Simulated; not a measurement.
**ScNb: what changed settings do**

The reference input for the program (plane-wave DFT with PAW):

```yaml
crystal:
  lattice:
    - [3.0656443612, 0.0, 0.0]
    - [-1.5328221806, 2.6549258957, 0.0]
    - [0.0, 0.0, 5.072194]
  atoms:
    - { symbol: Sc, position: [0.0, 0.0, 0.0] }
    - { symbol: Nb, position: [0.33333333, 0.66666667, 0.5] }
basis:
  ecutwfc: 420
kpoints:
  mp_grid: { grid: [6, 6, 4] }
hamiltonian:
  xc: pbe
scf:
  occupations: { method: gaussian, width: 0.1 }
output:
  forces: true
  stress: true
  eigenvalues: true
```

Command:

```bash
dft run input.yaml --threads 1 --pin off --max-ram 1331MiB --backend cpu --events-out ev --progress --plain --runs-dir out
```

The run converges in 7 SCF iterations on 21 irreducible k-points: pressure -0.40 GPa, no gap.

Settings here are deliberately varied, not converged. Each trial's input is given as a difference from the reference's; energies are extrapolated to zero smearing where there is one, and pressure is positive in compression.

Question: Trial 1 (strained):

```diff
 crystal:
   lattice:
-    - [3.0656443612, 0.0, 0.0]
-    - [-1.5328221806, 2.6549258957, 0.0]
-    - [0.0, 0.0, 5.072194]
+    - [3.0887037604, 0.0947476013, 0.0810856882]
+    - [-1.4622980505, 2.5502632443, -0.0474435772]
+    - [0.1341585301, -0.0131837416, 5.2765884936]
```

What does the program give?

Answer: The run converges in 6 SCF iterations on 76 irreducible k-points: energy 28.2 meV per atom above the reference, pressure -2.81 GPa, largest force 0.079 eV/Å, no gap.

Question: Trial 2:

```diff
 basis:
-  ecutwfc: 420
+  ecutwfc: 500
 hamiltonian:
-  xc: pbe
+  xc: r2scan
```

How does this run end?

Answer: The run converges in 7 SCF iterations on 21 irreducible k-points: pressure -0.43 GPa, no gap.

Question: Trial 3:

```diff
 basis:
+  xc_grid: 2
 hamiltonian:
-  xc: pbe
+  xc: blyp
 scf:
-  occupations: { method: gaussian, width: 0.1 }
+  occupations: { method: fermi_dirac, width: "100 K" }
+  lower_state_search: "off"
+  n_extra_bands: 8
```

What does the program give?

Answer: The run converges in 8 SCF iterations on 21 irreducible k-points: pressure 2.26 GPa, no gap.

Question: Trial 4 (origin moved):

```diff
 crystal:
   atoms:
-    - { symbol: Sc, position: [0.0, 0.0, 0.0] }
-    - { symbol: Nb, position: [0.33333333, 0.66666667, 0.5] }
+    - { symbol: Sc, position: [0.664, 0.1, 0.947] }
+    - { symbol: Nb, position: [0.9973333333, 0.7666666667, 1.447] }
 basis:
-  ecutwfc: 420
+  ecutwfc: "16 Ry"
 kpoints:
-  mp_grid: { grid: [6, 6, 4] }
+  mp_grid: { grid: [4, 4, 4] }
 hamiltonian:
-  xc: pbe
+  xc: blyp
 scf:
+  algorithm: direct_min
+  max_iter: 74
```

How does this run end?

Answer: The run converges in 6 SCF iterations on 12 irreducible k-points: pressure 1.45 GPa (unreliable at so low a cutoff), no gap. It warns that the cutoff lies under the recommended one, 420 eV for these potentials.

Question: Trial 5:

```diff
 crystal:
   atoms:
-    - { symbol: Sc, position: [0.0, 0.0, 0.0] }
-    - { symbol: Nb, position: [0.33333333, 0.66666667, 0.5] }
+    - { symbol: Sc, position: [0.0, 0.0, 0.0], spin: 0.5 }
+    - { symbol: Nb, position: [0.3333333333, 0.6666666667, 0.5], spin: 0.5 }
 basis:
-  ecutwfc: 420
+  ecutwfc: "34 Ry"
 scf:
-  occupations: { method: gaussian, width: 0.1 }
+  occupations: { method: methfessel_paxton, width: 0.012 }
+  lower_state_search: "off"
 output:
+  populations: true
+magnetization:
+  spin_polarized: true
```

What happens?

Answer: The run converges in 29 SCF iterations on 21 irreducible k-points: energy 0.32 meV per atom above the reference, pressure -0.37 GPa, no gap, cell moment 0.04 μB. It warns that the starting moments were lost; that the state wasn't tested for a lower one.

Question: Trial 6:

```diff
 kpoints:
+  band_path: { path: [VBM, CBM], npoints: 5 }
 hamiltonian:
-  xc: pbe
+  xc: pw92
```

What does the program give?

Answer: The run converges in 6 SCF iterations on 21 irreducible k-points: pressure -7.66 GPa, no gap.

Question: Trial 7:

```diff
 kpoints:
-  mp_grid: { grid: [6, 6, 4] }
+  mp_grid: { grid: [3, 3, 1], shift: [0.64, 0.02, 0.26] }
 hamiltonian:
+  dispersion: none
 scf:
-  occupations: { method: gaussian, width: 0.1 }
+  occupations: { method: gaussian, width: 0.03 }
+  n_extra_bands: 8
+  convergence: { dr2_threshold: "1e-9 eV" }
```

What happens?

Answer: The run converges in 7 SCF iterations on 9 irreducible k-points: pressure 0.01 GPa, largest force 0.145 eV/Å, no gap. It warns that the SCF threshold is loose for the stress; that the mesh lowers the symmetry.

Question: Trial 8:

```diff
 basis:
-  ecutwfc: 420
+  ecutwfc: 360
 scf:
-  occupations: { method: gaussian, width: 0.1 }
+  occupations: { method: methfessel_paxton, width: "0.02 Ry" }
+  mixing: { beta: 0.74, ndim: 1 }
+  initial_density: { chi_scale: 0, normalization: atom }
+  max_iter: 60
```

How does this run end?

Answer: It warns that the cutoff lies under the recommended one, 420 eV for these potentials. The run stops unconverged after 60 SCF iterations:

```text
Error: did not converge after 60 iterations: dr2 = 1.50e0 (threshold 1.00e-7), under the density mixer `msr1`, which `scf.mixing.algorithm: auto` chose by the deck's other keys (type `scf.mixing.algorithm: msr1` to keep it); raise `scf.max_iter`, which need not help a stalled SCF …
```

Next try, with these keys changed back:

```diff
 scf:
-  mixing: { beta: 0.74, ndim: 1 }
-  initial_density: { chi_scale: 0, normalization: atom }
```

The run converges in 7 SCF iterations on 21 irreducible k-points: energy 2.15 meV per atom above the reference, pressure -0.47 GPa, no gap. It warns that the cutoff lies under the recommended one, 420 eV for these potentials.

Cost: 10 timed runs behind this (inputs of 2 atoms; 1 unconverged or failed) lasted 2.2 to 15 s of wall time each (median 5.1 s), on one thread (processor not recorded). Among them: BLYP single point (2 runs), 3 to 3.6 s each; PBE single point (5 runs), 2.2 to 15 s each; r2SCAN single point, 5.6 s. The times give a sense of scale, and aren't a controlled comparison. The program was a development build.
